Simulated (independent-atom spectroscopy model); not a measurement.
## X-ray reflectivity of HfO₂ / In₂O₃ / SrTiO₃ / Si

Simulated: specular X-ray reflectivity by Parratt recursion with Névot-Croce roughness and Henke factors; no beam divergence or background; θ is the grazing angle of incidence, not 2θ. Photon energy 10000 eV; layers from the top.

```
 layer  density (g/cm³)  thickness (nm)  roughness of its top (nm)
  HfO₂             8.26            6.78                       0.22
 In₂O₃             6.11            2.18                       0.36
SrTiO₃             5.06            3.39                       0.33
    Si             2.33       substrate                       0.39
```

| θ (°) | log₁₀ R |
| --- | --- |
| 0.1 | -0.04 |
| 0.15 | -0.07 |
| 0.2 | -0.13 |
| 0.25 | -0.25 |
| 0.3 | -0.51 |
| 0.35 | -0.99 |
| 0.4 | -1.53 |
| 0.45 | -1.69 |
| 0.5 | -1.82 |
| 0.55 | -2.13 |
| 0.6 | -2.63 |
| 0.65 | -2.82 |
| 0.7 | -2.62 |
| 0.75 | -2.58 |
| 0.8 | -2.75 |
| 0.85 | -3.10 |
| 0.9 | -3.40 |
| 0.95 | -3.28 |
| 1 | -3.16 |
| 1.05 | -3.23 |
| 1.1 | -3.50 |
| 1.15 | -3.98 |
| 1.2 | -4.14 |
| 1.25 | -3.80 |
| 1.3 | -3.65 |
| 1.35 | -3.70 |
| 1.4 | -3.89 |
| 1.45 | -4.16 |
| 1.5 | -4.29 |
| 1.55 | -4.25 |
| 1.6 | -4.28 |
| 1.65 | -4.43 |
| 1.7 | -4.65 |
| 1.75 | -4.64 |
| 1.8 | -4.47 |
| 1.85 | -4.39 |
| 1.9 | -4.45 |
| 1.95 | -4.66 |
| 2 | -4.97 |
| 2.05 | -5.11 |
| 2.1 | -4.96 |
| 2.15 | -4.86 |
| 2.2 | -4.90 |
| 2.25 | -5.06 |
| 2.3 | -5.24 |
| 2.35 | -5.26 |
| 2.4 | -5.19 |
| 2.45 | -5.17 |
| 2.5 | -5.24 |
| 2.55 | -5.39 |
| 2.6 | -5.52 |
| 2.65 | -5.55 |
| 2.7 | -5.53 |
| 2.75 | -5.57 |
| 2.8 | -5.66 |
| 2.85 | -5.75 |
| 2.9 | -5.76 |
| 2.95 | -5.72 |
| 3 | -5.71 |
| 3.05 | -5.79 |

The reflectivity stays below one half from 0.3° on. Away from its ends the grid shows 8 minima deeper than 0.02 in log₁₀ R, and log₁₀ R is -5.8 at 3.05°.
